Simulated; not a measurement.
CsPbI₃ (cubic perovskite), relaxed and computed with several functionals (plane waves, PAW). Much of their spread follows the volume that each gives.

```
functional  V (Å³/atom)  B₀ by P(V) fit (GPa)
----------  -----------  --------------------
HSE06             51.55                  15.9
PBE               52.19                     ?
PBEsol            48.55                  17.3
r²SCAN            50.79                  16.6
LDA               46.11                  20.4
```

Question: Fit a straight line to ln B₀ against ln V and predict the withheld value.

Answer: Least squares on the 4 shown rows: ln B₀ = -2.11 × ln V + (11.081), with a scatter of 2 %. For PBE this gives 15.4. The run itself gave 14.7, somewhat lower. PBE's volume lies beyond those of the fitted rows, and a line through four scattered points is too uncertain there to say that PBE departs from the trend.

Not the usual ambient phase: CsPbI3, cubic perovskite. All cells were relaxed under the symmetry of their starts (and spin orders); stability against distortions was not tested throughout. Scalar-relativistic: spin–orbit coupling is off unless named, which matters more the heavier the elements.

Potentials: the later of the program's two PAW sets.

The program is a plane-wave DFT code.
